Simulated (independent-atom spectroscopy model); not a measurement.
Model calculation of the angle-resolved photoelectron peak ratio of a uniform film on a substrate, with effective attenuation lengths from TPP-2M inelastic mean free paths (nominal band gaps) corrected for elastic scattering by the single-scattering albedo, Dirac-Hartree-Slater cross sections, magic-angle geometry in the dipole approximation. Angles are from the surface normal. Film MgF₂ (2.84 g/cm³) on Si (2.33 g/cm³), photon energy 1486.7 eV, peaks Mg 1s (film) and Si 2s (substrate).

Attenuation lengths: 0.700 nm for the film peak in the film, 3.41 nm for the substrate peak in the film and 2.75 nm in the substrate.

Q: The model is R = R∞·[1 − exp(−d/(L_f cos θ))]/exp(−d/(L_s cos θ)), with L_f and L_s the lengths of the film and substrate peaks in the film, and R∞ = 1.678 the ratio of the two bulk signals. How thick is the film?

```csv
emission angle (°),film/substrate ratio
0,19.7
10,20.4
20,23.0
30,28.8
40,41.7
45,54.5
50,77.2
55,123
```

A: d = 8.4 nm. At normal emission 1 − exp(−d/L_f) = 1.00 and exp(−d/L_s) = 0.0853, which gives R ≈ 19.7.
